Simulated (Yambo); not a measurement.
Yambo run on MgO$_{2}$H$_{2}$ (space group P-3m1, No. 164). The wavefunctions are PBEsol (pw.x of Quantum ESPRESSO, ONCV potentials, scalar-relativistic) ones on a 6×6×4 mesh (12 occupied bands); a = b = 3.1553 Å, c = 4.5939 Å, α = β = 90.00°, γ = 120.00°.

Yambo input:

```
rim_cut
HF_and_locXC
RandQpts= 1000000
RandGvec= 1 Ry
EXXRLvcs= 84 Ry
VXCRLvcs= 336 Ry
% QPkrange
 1 | 1 | 12 | 13 |
 3 | 3 | 12 | 13 |
 10 | 10 | 12 | 13 |
 12 | 12 | 12 | 13 |
 19 | 19 | 12 | 13 |
 21 | 21 | 12 | 13 |
%
```

k points by index: 1 = Γ, 3 = A, 10 = M, 12 = L, 19 = K, 21 = H.

Resulting energies as the program prints them:

```
#    K-point    Band    Eo [eV]    Ehf [eV]    Vxc [eV]    Vnlxc [eV]
#
    1    12    0.000000    -5.991411    -19.80094    -25.79235
    1    13    4.390188    8.958135    -11.79385    -7.225902
    3    12    -0.196609    -6.291920    -19.57961    -25.67492
    3    13    6.124026    11.17163    -12.24476    -7.197147
    10    12    -0.230591    -6.364900    -19.47356    -25.60787
    10    13    8.420333    13.93051    -12.85503    -7.344855
    12    12    -0.682223    -6.918727    -18.83196    -25.06847
    12    13    8.757042    14.50036    -12.03253    -6.289213
    19    12    -0.967469    -7.247029    -18.49766    -24.77722
    19    13    9.594749    15.35112    -13.45727    -7.700900
    21    12    -1.261899    -7.518827    -18.63309    -24.89002
    21    13    9.789046    15.73292    -12.05598    -6.112108
```
Exchange alone, without screening.

Geometry relaxed with PBE+D3(BJ).
